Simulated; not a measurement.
A relaxation computed with an electronic-structure code, from input to last step.

```yaml
crystal:
  lattice:
    - [-3.643234, 5.303622, 3.247176]
    - [3.643234, -5.303622, 3.247176]
    - [3.643234, 5.303622, -3.247176]
  atoms:
    - { symbol: Al, position: [0.5, 0.5, 0.5] }
    - { symbol: Al, position: [0.5, 0.0, 0.0] }
    - { symbol: Zn, position: [0.0, 0.5, 0.5] }
    - { symbol: Zn, position: [0.5, 0.5, 0.0] }
    - { symbol: H, position: [0.034252, 0.016304, 0.801178] }
    - { symbol: H, position: [0.715126, 0.233074, 0.698822] }
    - { symbol: H, position: [0.965748, 0.766926, 0.982052] }
    - { symbol: H, position: [0.284874, 0.983696, 0.517948] }
    - { symbol: H, position: [0.034252, 0.233074, 0.017948] }
    - { symbol: H, position: [0.284874, 0.766926, 0.301178] }
    - { symbol: H, position: [0.965748, 0.983696, 0.198822] }
    - { symbol: H, position: [0.715126, 0.016304, 0.482052] }
    - { symbol: O, position: [0.138866, 0.208512, 0.930354] }
    - { symbol: O, position: [0.221842, 0.791488, 0.430354] }
    - { symbol: O, position: [0.778158, 0.208512, 0.569646] }
    - { symbol: O, position: [0.861134, 0.791488, 0.069646] }
    - { symbol: F, position: [0.183734, 0.338747, 0.411515] }
    - { symbol: F, position: [0.557857, 0.807857, 0.75] }
    - { symbol: F, position: [0.442143, 0.192143, 0.25] }
    - { symbol: F, position: [0.572768, 0.661253, 0.344987] }
    - { symbol: F, position: [0.427232, 0.338747, 0.655013] }
    - { symbol: F, position: [0.427232, 0.772219, 0.088485] }
    - { symbol: F, position: [0.572768, 0.227781, 0.911515] }
    - { symbol: F, position: [0.816266, 0.661253, 0.588485] }
    - { symbol: F, position: [0.816266, 0.227781, 0.155013] }
    - { symbol: F, position: [0.183734, 0.772219, 0.844987] }
basis:
  ecutwfc: 420
kpoints:
  mp_grid: { grid: [4, 4, 4] }
hamiltonian:
  xc: pbe
  dispersion: d3bj
scf:
  occupations: { method: gaussian, width: 0.02 }
output:
  forces: true
  stress: true
  eigenvalues: true
relax:
  adjacent_minimum: "off"
  f_tol: 0.02
  max_steps: 70
  cell: { stress_tol: 0.1 }
```

```bash
dft run input.yaml --threads 4 --pin off --max-ram 9216MiB --backend cpu --events-out ev --progress --plain --runs-dir out
```

Method: DFT PBE+D3(BJ), scalar-relativistic, plane waves, PAW.

Of 7 frames 7 are shown, positions in Å and forces in eV/Å; the SCF threshold varies from step to step. Steps run on the plane waves of an earlier cell, with a Pulay correction in the pressure. The basis is chosen afresh for the last frame, the zero of the energies, and can be on the way; energy and pressure step there, also at an unchanged geometry.

```xyz
26
Lattice="-3.6432 5.3036 3.2472 3.6432 -5.3036 3.2472 3.6432 5.3036 -3.2472" Properties=species:S:1:pos:R:3:forces:R:3 pbc="T T T" step=1 free_energy_over_end_meV_per_atom=0.86 pressure_GPa=-1.31
Al    1.8216    2.6518    1.6236    0.0000    0.0000    0.0000
Al   -1.8216    2.6518    1.6236    0.0000    0.0000    0.0000
Zn    3.6432    0.0000    0.0000    0.0000    0.0000    0.0000
Zn    0.0000    0.0000    3.2472    0.0000    0.0000    0.0000
H     2.8535    4.3443   -2.4374    0.0720   -0.0110    0.0040
H     0.7897    6.2629    0.8098   -0.0720    0.0110    0.0040
H     2.8535    6.2629    2.4374    0.0720    0.0110   -0.0040
H     4.4330   -0.9593    2.4374   -0.0720   -0.0110   -0.0040
H     0.7897   -0.9593    0.8098   -0.0720   -0.0110    0.0040
H     2.8535   -0.9593    2.4374    0.0720   -0.0110   -0.0040
H     0.7897    0.9593    5.6846   -0.0720    0.0110   -0.0040
H    -0.7897    6.2629    0.8098    0.0720    0.0110    0.0040
O     3.6432    4.5649   -1.8930    0.0000    0.0040   -0.0010
O     3.6432   -0.7388    1.8930    0.0000    0.0040    0.0010
O     0.0000    6.0424    1.3541    0.0000   -0.0040   -0.0010
O     0.0000    0.7388    5.1402    0.0000   -0.0040    0.0010
F     2.0640    1.3604    0.3603    0.0230   -0.0070   -0.0010
F     3.6432    2.6518    1.9993    0.0000    0.0000   -0.0060
F     0.0000    2.6518    1.2478    0.0000    0.0000    0.0060
F     1.5792    1.3604    2.8868   -0.0230   -0.0070    0.0010
F     2.0640    3.9432    0.3603    0.0230    0.0070   -0.0010
F     1.5792   -1.3604    3.6075   -0.0230    0.0070   -0.0010
F     2.0640    6.6640   -0.3603    0.0230   -0.0070    0.0010
F     1.5792    3.9432    2.8868   -0.0230    0.0070    0.0010
F    -1.5792    3.9432    2.8868    0.0230    0.0070    0.0010
F     5.2225    1.3604    0.3603   -0.0230   -0.0070   -0.0010
26
Lattice="-3.6417 5.2818 3.2272 3.6417 -5.2818 3.2272 3.6417 5.2818 -3.2272" Properties=species:S:1:pos:R:3:forces:R:3 pbc="T T T" step=2 free_energy_over_end_meV_per_atom=-0.29 pressure_GPa=-0.49
Al    1.8208    2.6409    1.6136    0.0000    0.0000    0.0000
Al   -1.8208    2.6409    1.6136    0.0000    0.0000    0.0000
Zn    3.6417    0.0000    0.0000    0.0000    0.0000    0.0000
Zn    0.0000    0.0000    3.2272    0.0000    0.0000    0.0000
H     2.8539    4.3110   -2.4276   -0.0030   -0.0010   -0.0220
H     0.7877    6.2525    0.7996    0.0030    0.0010   -0.0220
H     2.8539    6.2525    2.4276   -0.0030    0.0010    0.0220
H     4.4294   -0.9707    2.4276    0.0030   -0.0010    0.0220
H     0.7877   -0.9707    0.7996    0.0030   -0.0010   -0.0220
H     2.8539   -0.9707    2.4276   -0.0030   -0.0010    0.0220
H     0.7877    0.9707    5.6548    0.0030    0.0010    0.0220
H    -0.7877    6.2525    0.7996   -0.0030    0.0010   -0.0220
O     3.6417    4.5423   -1.8876    0.0000    0.0140    0.0510
O     3.6417   -0.7395    1.8876    0.0000    0.0140   -0.0510
O     0.0000    6.0213    1.3396    0.0000   -0.0140    0.0510
O     0.0000    0.7395    5.1148    0.0000   -0.0140   -0.0510
F     2.0636    1.3525    0.3511    0.0050    0.0250    0.0190
F     3.6417    2.6409    1.9900    0.0000    0.0000   -0.0010
F     0.0000    2.6409    1.2372    0.0000    0.0000    0.0010
F     1.5780    1.3525    2.8761   -0.0050    0.0250   -0.0190
F     2.0636    3.9293    0.3511    0.0050   -0.0250    0.0190
F     1.5780   -1.3525    3.5783   -0.0050   -0.0250    0.0190
F     2.0636    6.6343   -0.3511    0.0050    0.0250   -0.0190
F     1.5780    3.9293    2.8761   -0.0050   -0.0250   -0.0190
F    -1.5780    3.9293    2.8761    0.0050   -0.0250   -0.0190
F     5.2197    1.3525    0.3511   -0.0050    0.0250    0.0190
26
Lattice="-3.6391 5.2721 3.2148 3.6391 -5.2721 3.2148 3.6391 5.2721 -3.2148" Properties=species:S:1:pos:R:3:forces:R:3 pbc="T T T" step=3 free_energy_over_end_meV_per_atom=-0.72 pressure_GPa=0.02
Al    1.8196    2.6361    1.6074    0.0000    0.0000    0.0000
Al   -1.8196    2.6361    1.6074    0.0000    0.0000    0.0000
Zn    3.6391    0.0000    0.0000    0.0000    0.0000    0.0000
Zn    0.0000    0.0000    3.2148    0.0000    0.0000    0.0000
H     2.8518    4.3074   -2.4265   -0.0140   -0.0090   -0.0110
H     0.7873    6.2369    0.7883    0.0140    0.0090   -0.0110
H     2.8518    6.2369    2.4265   -0.0140    0.0090    0.0110
H     4.4265   -0.9648    2.4265    0.0140   -0.0090    0.0110
H     0.7873   -0.9648    0.7883    0.0140   -0.0090   -0.0110
H     2.8518   -0.9648    2.4265   -0.0140   -0.0090    0.0110
H     0.7873    0.9648    5.6412    0.0140    0.0090    0.0110
H    -0.7873    6.2369    0.7883   -0.0140    0.0090   -0.0110
O     3.6391    4.5347   -1.8842    0.0000    0.0150    0.0330
O     3.6391   -0.7375    1.8842    0.0000    0.0150   -0.0330
O     0.0000    6.0096    1.3305    0.0000   -0.0150    0.0330
O     0.0000    0.7375    5.0990    0.0000   -0.0150   -0.0330
F     2.0635    1.3503    0.3468   -0.0040    0.0120    0.0090
F     3.6391    2.6361    1.9855    0.0000    0.0000    0.0020
F     0.0000    2.6361    1.2293    0.0000    0.0000   -0.0020
F     1.5756    1.3503    2.8679    0.0040    0.0120   -0.0090
F     2.0635    3.9218    0.3468   -0.0040   -0.0120    0.0090
F     1.5756   -1.3503    3.5616    0.0040   -0.0120    0.0090
F     2.0635    6.6224   -0.3468   -0.0040    0.0120   -0.0090
F     1.5756    3.9218    2.8679    0.0040   -0.0120   -0.0090
F    -1.5756    3.9218    2.8679   -0.0040   -0.0120   -0.0090
F     5.2148    1.3503    0.3468    0.0040    0.0120    0.0090
26
Lattice="-3.6389 5.2742 3.2137 3.6389 -5.2742 3.2137 3.6389 5.2742 -3.2137" Properties=species:S:1:pos:R:3:forces:R:3 pbc="T T T" step=4 free_energy_over_end_meV_per_atom=-0.73 pressure_GPa=0.02
Al    1.8195    2.6371    1.6068    0.0000    0.0000    0.0000
Al   -1.8195    2.6371    1.6068    0.0000    0.0000    0.0000
Zn    3.6389    0.0000    0.0000    0.0000    0.0000    0.0000
Zn    0.0000    0.0000    3.2137    0.0000    0.0000    0.0000
H     2.8514    4.3054   -2.4243   -0.0040   -0.0010   -0.0050
H     0.7875    6.2429    0.7894    0.0040    0.0010   -0.0050
H     2.8514    6.2429    2.4243   -0.0040    0.0010    0.0050
H     4.4264   -0.9688    2.4243    0.0040   -0.0010    0.0050
H     0.7875   -0.9688    0.7894    0.0040   -0.0010   -0.0050
H     2.8514   -0.9688    2.4243   -0.0040   -0.0010    0.0050
H     0.7875    0.9688    5.6380    0.0040    0.0010    0.0050
H    -0.7875    6.2429    0.7894   -0.0040    0.0010   -0.0050
O     3.6389    4.5353   -1.8828    0.0000    0.0060    0.0120
O     3.6389   -0.7389    1.8828    0.0000    0.0060   -0.0120
O     0.0000    6.0130    1.3309    0.0000   -0.0060    0.0120
O     0.0000    0.7389    5.0965    0.0000   -0.0060   -0.0120
F     2.0636    1.3518    0.3468   -0.0040    0.0030    0.0020
F     3.6389    2.6371    1.9855    0.0000    0.0000    0.0040
F     0.0000    2.6371    1.2282    0.0000    0.0000   -0.0040
F     1.5753    1.3518    2.8669    0.0040    0.0030   -0.0020
F     2.0636    3.9223    0.3468   -0.0040   -0.0030    0.0020
F     1.5753   -1.3518    3.5605    0.0040   -0.0030    0.0020
F     2.0636    6.6260   -0.3468   -0.0040    0.0030   -0.0020
F     1.5753    3.9223    2.8669    0.0040   -0.0030   -0.0020
F    -1.5753    3.9223    2.8669   -0.0040   -0.0030   -0.0020
F     5.2142    1.3518    0.3468    0.0040    0.0030    0.0020
26
Lattice="-3.6389 5.2742 3.2137 3.6389 -5.2742 3.2137 3.6389 5.2742 -3.2137" Properties=species:S:1:pos:R:3:forces:R:3 pbc="T T T" step=5 free_energy_over_end_meV_per_atom=0.02 pressure_GPa=-0.13
Al    1.8195    2.6371    1.6068    0.0000    0.0000    0.0000
Al   -1.8195    2.6371    1.6068    0.0000    0.0000    0.0000
Zn    3.6389    0.0000    0.0000    0.0000    0.0000    0.0000
Zn    0.0000    0.0000    3.2137    0.0000    0.0000    0.0000
H     2.8514    4.3054   -2.4243   -0.0040   -0.0020   -0.0060
H     0.7875    6.2429    0.7894    0.0040    0.0020   -0.0060
H     2.8514    6.2429    2.4243   -0.0040    0.0020    0.0060
H     4.4264   -0.9688    2.4243    0.0040   -0.0020    0.0060
H     0.7875   -0.9688    0.7894    0.0040   -0.0020   -0.0060
H     2.8514   -0.9688    2.4243   -0.0040   -0.0020    0.0060
H     0.7875    0.9688    5.6380    0.0040    0.0020    0.0060
H    -0.7875    6.2429    0.7894   -0.0040    0.0020   -0.0060
O     3.6389    4.5353   -1.8828    0.0000    0.0060    0.0130
O     3.6389   -0.7389    1.8828    0.0000    0.0060   -0.0130
O     0.0000    6.0130    1.3309    0.0000   -0.0060    0.0130
O     0.0000    0.7389    5.0965    0.0000   -0.0060   -0.0130
F     2.0636    1.3518    0.3468   -0.0040    0.0040    0.0020
F     3.6389    2.6371    1.9855    0.0000    0.0000    0.0050
F     0.0000    2.6371    1.2282    0.0000    0.0000   -0.0050
F     1.5753    1.3518    2.8669    0.0040    0.0040   -0.0020
F     2.0636    3.9223    0.3468   -0.0040   -0.0040    0.0020
F     1.5753   -1.3518    3.5605    0.0040   -0.0040    0.0020
F     2.0636    6.6260   -0.3468   -0.0040    0.0040   -0.0020
F     1.5753    3.9223    2.8669    0.0040   -0.0040   -0.0020
F    -1.5753    3.9223    2.8669   -0.0040   -0.0040   -0.0020
F     5.2142    1.3518    0.3468    0.0040    0.0040    0.0020
26
Lattice="-3.6383 5.2737 3.2082 3.6383 -5.2737 3.2082 3.6383 5.2737 -3.2082" Properties=species:S:1:pos:R:3:forces:R:3 pbc="T T T" step=6 free_energy_over_end_meV_per_atom=-0.09 pressure_GPa=0.01
Al    1.8191    2.6369    1.6041    0.0000    0.0000    0.0000
Al   -1.8191    2.6369    1.6041    0.0000    0.0000    0.0000
Zn    3.6383    0.0000    0.0000    0.0000    0.0000    0.0000
Zn    0.0000    0.0000    3.2082    0.0000    0.0000    0.0000
H     2.8507    4.3045   -2.4223   -0.0020    0.0010    0.0000
H     0.7875    6.2430    0.7860    0.0020   -0.0010    0.0000
H     2.8507    6.2430    2.4223   -0.0020   -0.0010    0.0000
H     4.4258   -0.9693    2.4223    0.0020    0.0010    0.0000
H     0.7875   -0.9693    0.7860    0.0020    0.0010    0.0000
H     2.8507   -0.9693    2.4223   -0.0020    0.0010    0.0000
H     0.7875    0.9693    5.6305    0.0020   -0.0010    0.0000
H    -0.7875    6.2430    0.7860   -0.0020   -0.0010    0.0000
O     3.6383    4.5357   -1.8810    0.0000    0.0020    0.0020
O     3.6383   -0.7381    1.8810    0.0000    0.0020   -0.0020
O     0.0000    6.0118    1.3272    0.0000   -0.0020    0.0020
O     0.0000    0.7381    5.0892    0.0000   -0.0020   -0.0020
F     2.0632    1.3521    0.3449   -0.0040    0.0010   -0.0020
F     3.6383    2.6369    1.9837    0.0000    0.0000    0.0020
F     0.0000    2.6369    1.2246    0.0000    0.0000   -0.0020
F     1.5750    1.3521    2.8633    0.0040    0.0010    0.0020
F     2.0632    3.9216    0.3449   -0.0040   -0.0010   -0.0020
F     1.5750   -1.3521    3.5531    0.0040   -0.0010   -0.0020
F     2.0632    6.6259   -0.3449   -0.0040    0.0010    0.0020
F     1.5750    3.9216    2.8633    0.0040   -0.0010    0.0020
F    -1.5750    3.9216    2.8633   -0.0040   -0.0010    0.0020
F     5.2133    1.3521    0.3449    0.0040    0.0010   -0.0020
26
Lattice="-3.6383 5.2737 3.2082 3.6383 -5.2737 3.2082 3.6383 5.2737 -3.2082" Properties=species:S:1:pos:R:3:forces:R:3 pbc="T T T" step=7 free_energy_over_end_meV_per_atom=0.00 pressure_GPa=0.00
Al    1.8191    2.6369    1.6041    0.0000    0.0000    0.0000
Al   -1.8191    2.6369    1.6041    0.0000    0.0000    0.0000
Zn    3.6383    0.0000    0.0000    0.0000    0.0000    0.0000
Zn    0.0000    0.0000    3.2082    0.0000    0.0000    0.0000
H     2.8507    4.3045   -2.4223   -0.0030    0.0010    0.0000
H     0.7875    6.2430    0.7860    0.0030   -0.0010    0.0000
H     2.8507    6.2430    2.4223   -0.0030   -0.0010    0.0000
H     4.4258   -0.9693    2.4223    0.0030    0.0010    0.0000
H     0.7875   -0.9693    0.7860    0.0030    0.0010    0.0000
H     2.8507   -0.9693    2.4223   -0.0030    0.0010    0.0000
H     0.7875    0.9693    5.6305    0.0030   -0.0010    0.0000
H    -0.7875    6.2430    0.7860   -0.0030   -0.0010    0.0000
O     3.6383    4.5357   -1.8810    0.0000    0.0020    0.0020
O     3.6383   -0.7381    1.8810    0.0000    0.0020   -0.0020
O     0.0000    6.0118    1.3272    0.0000   -0.0020    0.0020
O     0.0000    0.7381    5.0892    0.0000   -0.0020   -0.0020
F     2.0632    1.3521    0.3449   -0.0040    0.0010   -0.0020
F     3.6383    2.6369    1.9837    0.0000    0.0000    0.0020
F     0.0000    2.6369    1.2246    0.0000    0.0000   -0.0020
F     1.5750    1.3521    2.8633    0.0040    0.0010    0.0020
F     2.0632    3.9216    0.3449   -0.0040   -0.0010   -0.0020
F     1.5750   -1.3521    3.5531    0.0040   -0.0010   -0.0020
F     2.0632    6.6259   -0.3449   -0.0040    0.0010    0.0020
F     1.5750    3.9216    2.8633    0.0040   -0.0010    0.0020
F    -1.5750    3.9216    2.8633   -0.0040   -0.0010    0.0020
F     5.2133    1.3521    0.3449    0.0040    0.0010   -0.0020
```

Time: 69 s on 4 threads of Arm Neoverse V1 (shared host), peak memory 1 GiB.